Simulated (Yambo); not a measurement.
Yambo input for a free-standing GeS2 monolayer (symmetry P-4m2, slab cell 15.8 Å high) under biaxial strain of +1.5 % in the plane (a = b = 3.5121 Å, c = 15.8000 Å, α = β = γ = 90.00°), on PBEsol (pw.x of Quantum ESPRESSO, ONCV potentials, without SOC) wavefunctions on a 18×18×1 mesh:

```
rim_cut
optics
chi
dipoles
kernel
RandQpts= 1000000
RandGvec= 2 Ry
CUTGeo= "slab z"
FFTGvecs= 30 Ry
Chimod= "HARTREE"
NGsBlkXd= 2 Ry
% QpntsRXd
 1 | 1 |
%
% BndsRnXd
 1 | 48 |
%
GrFnTpXd= "R"
% EnRngeXd
 0.0 | 20.0 | eV
%
% DmRngeXd
 0.2 | 0.2 | eV
%
CGrdSpXd= 50
ETStpsXd= 161
% LongDrXd
 1.0 | 0.0 | 0.0 |
%
```

First lines of the file o-*.alpha_q1_inv_rpa_dyson:

```
Polarizability  ( -<<X>> ) @ Q(1):   1.00000000     0.00000000     0.00000000    [q->0 direction]
#
# Polarizability units: length
#
# [ X ] Hartree size     :   77
# [GEN] GF Energies     : Perdew, Burke & Ernzerhof SOL(X)+Perdew, Burke & Ernzerhof SOL(C)
# [GEN] Green`s Function     : Retarded
#
# [GEN] Gauge     : Length
# [GEN] [r,Vnl] included     : yes
#
#    E[1] [eV]     Im(alpha)     Re(alpha)     Im(alpha_o)     Re(alpha_o)
#
     0.000000     -0.20690E-12     4.194651     0.16051E-16     4.932869
     0.125000     0.009604     4.197586     0.010845     4.936190
     0.250000     0.019433     4.206455     0.021923     4.946218
     0.375000     0.029739     4.221453     0.033492     4.963157
     0.500000     0.040825     4.242929     0.045864     4.987366
     0.625000     0.053095     4.271417     0.059448     5.019395
     0.750000     0.067126     4.307697     0.074830     5.060044
     0.875000     0.083798     4.352887     0.092898     5.110456
     1.000000     0.104556     4.408590     0.115109     5.172263
     1.125000     0.131959     4.477103     0.144035     5.247793
     1.250000     0.170923     4.561612     0.184629     5.340259
     1.375000     0.231758     4.665745     0.247289     5.453268
     1.500000     0.336953     4.788628     0.354709     5.585678
     1.625000     0.525936     4.901081     0.546192     5.707065
     1.750000     0.805259     4.901319     0.824931     5.713710
     1.875000     1.017438     4.699280     1.026001     5.521368
     2.000000     0.994359     4.489771     0.989682     5.338316
     2.125000     0.929557     4.405474     0.920835     5.289590
     2.250000     0.814794     4.329879     0.812945     5.256587
     2.375000     0.636715     4.399437     0.656636     5.361293
     2.500000     0.549128     4.567593     0.586916     5.554915
     2.625000     0.520724     4.748060     0.571436     5.761984
     2.750000     0.528501     4.943742     0.587708     5.989781
     2.875000     0.572361     5.147442     0.640185     6.236301
     3.000000     0.631593     5.360234     0.716557     6.504020
     3.125000     0.726388     5.606880     0.842106     6.808782
     3.250000     0.878642     5.859998     1.035895     7.118401
     3.375000     1.072513     6.084788     1.274388     7.392880
     3.500000     1.247886     6.288728     1.485788     7.650629
     3.625000     1.385636     6.548485     1.654464     7.988028
     3.750000     1.553162     6.953230     1.876208     8.510615
```
(The file goes on to the top of the energy range; α is in bohr.) Convergence of the RPA response with its 18×18×1 mesh was not tested.

Geometry strained from the cell relaxed with PBEsol, atoms relaxed again.

This is a model layer cut from the bulk structure; whether it is stable on its own was not checked.
